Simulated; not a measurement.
CsPbBr3 (cubic perovskite, Pm-3m) at seven volumes, DFT-HSE06 with PAW potentials, scaled uniformly. One row is withheld.

```
V (Å³/atom)  P (GPa)  gap on the k-mesh (eV)
-----------  -------  ----------------------
38.736          2.34                    1.89
40.013          1.42                    2.05
41.290             ?                       ?
42.567          0.00                    2.34
43.844         -0.55                    2.45
45.121         -1.00                    2.56
46.398         -1.39                    2.65
```

**Question.** Fit the shown pressures and predict the withheld one.

**Answer.** P = (3/2)B₀(x^(7/2) − x^(5/2))[1 + (3/4)(B′ − 4)(x − 1)] with x = (V₀/V)^(2/3). Least squares on the six rows gives V₀ = 42.565 Å³/atom, B₀ = 19.8 GPa, B′ = 4.80. At V = 41.290, x = 1.0205 and P = 0.65 GPa. The run itself gave 0.65 GPa.

**Question.** Do the same for the gap.

**Answer.** A parabola in y = ln(V/V₀) gives E_g = 2.34 + (4.2)y + (-6)y² eV; at y = -0.0304 that is 2.20 eV. The run gave 2.20 eV.

This is a known high-temperature phase of the composition, computed here at zero temperature. Symmetry was held in the HSE06 relaxation; whether a distortion lowers the energy is not shown. Scalar-relativistic: spin–orbit coupling is off unless named, which matters more the heavier the elements.

Potentials: the later of the program's two PAW sets.
